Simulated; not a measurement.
A plane-wave DFT run (scalar-relativistic PAW potentials unless the input names others): input and command.

```yaml
crystal:
  lattice:
    - [-2.9353389735, 2.9353389735, 4.9208047749]
    - [2.9353389735, -2.9353389735, 4.9208047749]
    - [2.9353389735, 2.9353389735, -4.9208047749]
  atoms:
    - { symbol: Rb, position: [0.654770363, 0.654770363, 0.0] }
    - { symbol: Rb, position: [0.345229637, 0.345229637, 0.0] }
    - { symbol: Mn, position: [0.0, 0.0, 0.0], spin: 5.33 }
    - { symbol: S, position: [0.25, 0.75, 0.5] }
    - { symbol: S, position: [0.75, 0.25, 0.5] }
basis:
  ecutwfc: 420
kpoints:
  mp_grid: { grid: [10, 10, 10] }
hamiltonian:
  xc: pbe
scf:
  occupations: { method: fermi_dirac, width: 0.3 }
  n_extra_bands: 0
  max_iter: 100
output:
  forces: true
  eigenvalues: true
  stress: true
magnetization:
  spin_polarized: true
```

```bash
dft run input.yaml --threads 1 --pin off --max-ram 2560MiB --backend cpu --events-out ev --progress --plain --runs-dir out
```

**Question.** What is wrong with this input?

**Answer.** The program refuses it, because of too few bands (scf.n_extra_bands: not typed → 0). Also changed, but not at fault: scf.occupations: {"method": "gaussian", "width": 0.1} → {"method": "fermi_dirac", "width": 0.3}. With the sound run's settings it is accepted.

Abridged log:
```
Error: inconsistent input (scf.n_extra_bands): n_bands = 23 cannot host the net starting moment |Σ_I m_I| = 5.3300 μB: with N_el = 45 the majority spin channel must hold (N_el + |M|)/2 = 25.1650 electrons at no more than one per band — at least 26 bands (23 bands cap the reachable moment at 2·n_bands − N_el = 1.0000 μB); raise scf.n_extra_bands until at least 26 bands are solved (omitted, it auto-derives to 35)
```